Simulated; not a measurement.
InSe in space group R3m (No. 160; In on 3a, In on 3a, Se on 3a, Se on 3a) under volume change, r²SCAN+D4 (plane waves, PAW), shape and atoms relaxed at each volume.

```tsv
V (Å³/atom)	E − E(relaxed) (meV/atom)	P (GPa)	gap on the k-mesh (eV)
27.152	23.7	3.29	0.92
28.047	…	…	…
28.942	2.1	0.79	0.83
29.837	0.0	0.00	0.85
30.732	1.6	-0.53	0.91
31.627	…	…	…
32.522	10.4	-0.98	1.12
```

### Question
Fill in the missing entries.

### Answer

- 28.047, E − E(relaxed) (meV/atom): 9.4
- 28.047, P (GPa): 1.88
- 28.047, gap on the k-mesh (eV): 0.85
- 31.627, E − E(relaxed) (meV/atom): 5.4
- 31.627, P (GPa): -0.84
- 31.627, gap on the k-mesh (eV): 1.01

### Question
What does a third-order Birch–Murnaghan fit give for V₀, B₀ and B′?

### Answer
V₀ = 29.86 Å³/atom, B₀ = 20.8 GPa, B′ = 11.9.

The workflow started from a Materials Project entry (that database holds measured and hypothetical structures alike); the Crystallography Open Database files this formula in space group No. 160, but the cells were not matched. It is the layered γ polytype, a common form of bulk InSe at ambient conditions; the β polytype (space group No. 194) stacks the same layers differently. The cell was relaxed with r²SCAN+D4 under the symmetry of its start; whether a distortion lowers the energy is not shown. Spin–orbit coupling is left out wherever it is not named.

Potentials: the later of the program's two PAW sets.
